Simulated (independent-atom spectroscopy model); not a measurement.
Ion backscattering of Ca₂IrRhO₆

Material: Ca₂IrRhO₆, density 6.929 g/cm³ (from a DFT-relaxed cell). Calculated for a thin film: kinematic factor at the mean atomic weight, Rutherford cross section in the laboratory frame with L'Ecuyer screening, area = atoms × cross section. Energy loss, isotope splitting and nuclear resonances are left out, resolution is ideal, and atoms about as light as the ion give no peak.

Input settings:

```yaml
task: "rbs"
elements: ["Ca", "Ir", "Rh", "O"]
counts: [2, 1, 1, 6]
density: 6.929   # g/cm^3
ion: "H"
ion_energy: 0.1   # MeV
scattering_angle: 160   # deg
```

Conditions: 0.1 MeV ¹H ions, scattering angle 160°.

```
energy (keV)  assignment  relative intensity  kinematic factor  cross section (b/sr)
        78.3           O                 7.6            0.7830                  8.68
        90.7          Ca                15.6            0.9071                  53.5
        96.3          Rh                37.5            0.9627                   257
        98.0          Ir               100.0            0.9799                   685
```
